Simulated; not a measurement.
CaSi₃Pt:
Space group I4mm (No. 107); a = b = 4.2575 Å, c = 9.8732 Å, α = β = γ = 90.00°

```
atom  site  symmetry       x       y       z
----  ----  --------  ------  ------  ------
Ca      2a       4mm  0.0000  0.0000  0.0021
Si      2a       4mm  0.0000  0.0000  0.4019
Si      4b      2mm.  0.0000  0.5000  0.2617
Pt      2a       4mm  0.0000  0.0000  0.6440
```
(The calculation used a cell of 5 atoms; values per cell refer to that cell.)

Relaxed at zero pressure with PBE (plane waves, PAW).

Q: The volume is lowered by 6 % and shape and atoms relax at that volume. What pressure results, and how do the axes share the change?

A: 7.3 GPa; a -2.5 %, b -2.5 %, c -1.1 %; the energy rises by 23 meV/atom.

Q: Give the new structure.

A: 
Space group I4mm (No. 107); a = b = 4.151 Å, c = 9.761 Å, α = β = γ = 90.00°

| atom | site | symmetry | x | y | z |
|---|---|---|---|---|---|
| Ca | 2a | 4mm | 0.0000 | 0.0000 | 0.0021 |
| Si | 2a | 4mm | 0.0000 | 0.0000 | 0.4018 |
| Si | 4b | 2mm. | 0.0000 | 0.5000 | 0.2629 |
| Pt | 2a | 4mm | 0.0000 | 0.0000 | 0.6417 |

The phase is kept; no other phase was compared at this pressure.

The first step of the workflow began from a Materials Project structure, measured or hypothetical; the Crystallography Open Database copy checked does not list it. Its standing as an ambient phase is unchecked. Symmetry was held in the PBE relaxation; of distortions, only those at the zone centre were tested. The run is not spin-polarised. Scalar-relativistic: spin–orbit coupling is off unless named, which matters more the heavier the elements.

Potentials: the later of the program's two PAW sets.
